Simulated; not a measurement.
# ¹¹⁹Sn Mössbauer parameters in SnI2O6F2

Cell: a measured structure from the Crystallography Open Database (COD).

Space group P2_1 (No. 4); a = 5.4360, b = 9.9100, c = 6.2810 Å, β = 105.44°.

| site | Wyckoff | site symmetry | x | y | z |
| --- | --- | --- | --- | --- | --- |
| Sn | 2a | 1 | 0.8053 | 0.1286 | 0.7124 |
| I3 | 2a | 1 | 0.4173 | 0.2445 | 0.0545 |
| I5 | 2a | 1 | 0.1921 | 0.0204 | 0.3663 |
| O7 | 2a | 1 | 0.9515 | 0.0033 | 0.5218 |
| O9 | 2a | 1 | 0.1385 | 0.1950 | 0.2924 |
| O11 | 2a | 1 | 0.1386 | 0.2376 | 0.8178 |
| O13 | 2a | 1 | 0.6515 | 0.2632 | 0.8898 |
| O15 | 2a | 1 | 0.4662 | 0.0268 | 0.6099 |
| O17 | 2a | 1 | 0.4762 | 0.0695 | 0.1213 |
| F19 | 2a | 1 | 0.7119 | 0.2631 | 0.4735 |
| F21 | 2a | 1 | 0.8989 | 0.9967 | 0.9513 |

One atom of each set is listed.

The numbers come from a DFT calculation (PBE, plane waves and PAW, scalar-relativistic, 420 eV cutoff, Γ-centred 4×2×4 k-points, Fermi–Dirac smearing 0.02 eV).

Isomer shifts (against SnO₂) follow from the electron density at the nucleus, δ = α(ρ − ρ₀), with α = 0.099 mm s⁻¹ a₀³ and ρ₀ = 183191.44 a₀⁻³ from a line fitted to 8 measured compounds at this level of theory (rms miss 0.12 mm/s). ΔE_Q = ½eQV_zz(1 + η²/3)^½ with Q = -0.132 b for the 23.9 keV state.

(1) Where do the absorption lines lie?

## Answers

(1) Sn (2 atoms a cell): δ = -0.16, |ΔE_Q| = 0.36 mm/s, a doublet at -0.34 and 0.02 mm/s.

The calculated pressure of 7 GPa (PBE) comes largely from the unrelaxed atoms: it is 2.5 GPa once they are relaxed in the same cell. The largest force is 1.4 eV/Å, so the atoms aren't at the calculated equilibrium and relaxing them would move these values. Without spin–orbit coupling (the program notes it for Sn) the gradients can shift by some per cent, and by up to a factor of two, as the program warns.

Run times: of two timed runs behind this (inputs of 22 atoms), the shorter took 71 s of wall time and the longer 5.4 min, on 2 threads of Arm Neoverse V2. Launch command: `dft run input.yaml --threads 2 --pin off --max-ram 5120MiB --backend cpu --events-out ev --progress --plain --runs-dir out`. The hosts were shared, and the program was a development build.
